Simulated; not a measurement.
### Question
TaSi₂ in space group P6_222 (No. 180; Ta on 3d, Si on 6j) is relaxed with PBE (plane waves, PAW). What lattice parameters of the conventional cell result?

### Answer
a = 4.807 Å, c = 6.595 Å.

### Question
Give the free coordinates with the occupied sites.

### Answer
In one choice of origin and axes:

```
atom  site  symmetry       x       y       z
----  ----  --------  ------  ------  ------
Ta      3d       222  0.5000  0.0000  0.5000
Si      6j       ..2  0.3175  0.1588  0.1667
```

### Question
Is it a metal or does it have a gap at this level?

### Answer
No gap at this level.

Symmetry was held in the PBE relaxation. No spin polarisation was allowed. Spin–orbit coupling is left out wherever it is not named.

Potentials: the later of the program's two PAW sets.
